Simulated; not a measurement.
The cell below belongs to a search over invented structures; it isn't taken from experiment.

Input and command of a plane-wave DFT calculation:

```yaml
crystal:
  lattice:
    - [3.80882314, 0.0, 0.0]
    - [0.0, 3.80882314, 0.0]
    - [0.0, 0.0, 6.66593642]
  atoms:
    - { symbol: Sm, position: [0.5, 0.5, 0.5] }
    - { symbol: B, position: [0.5, 0.5, 0.0] }
    - { symbol: Pd, position: [0.5, 0.5, 0.79681457] }
    - { symbol: Pd, position: [0.5, 0.5, 0.20318543] }
    - { symbol: Pd, position: [0.0, 0.0, 0.0] }
basis:
  ecutwfc: 690
kpoints:
  mp_grid: { grid: [4, 4, 3] }
hamiltonian:
  xc: pbe
  pseudopotentials:
    kind: paw
    paw: { Sm: "pseudopotentials/pbe/nc/lanthanide_3plus/Sm.nc.paw" }
scf:
  occupations: { method: gaussian, width: 0.2 }
  lower_state_search: "off"
output:
  forces: true
  stress: true
  eigenvalues: true
relax:
  adjacent_minimum: "off"
  f_tol: 0.08
  max_steps: 16
  cell: { stress_tol: 0.8 }
```

```bash
dft run input.yaml --threads 1 --pin off --max-ram 2816MiB --backend cpu --events-out ev --progress --plain --runs-dir out
```

Processor: Arm Neoverse V2, 1 thread, on a host shared with other jobs.

Task: Estimate time, memory and problem size.

Result: About 78 s, peak memory 0.42 GiB. It solves 41 bands at 12 k points (after reduction by symmetry) with about 3713 plane waves (on the last cell), in 100 SCF iterations over 13 ionic steps.

With its 4f electrons in the core of a norm-conserving potential, the lanthanide is trivalent by construction, without f bands, f moments or other valences.
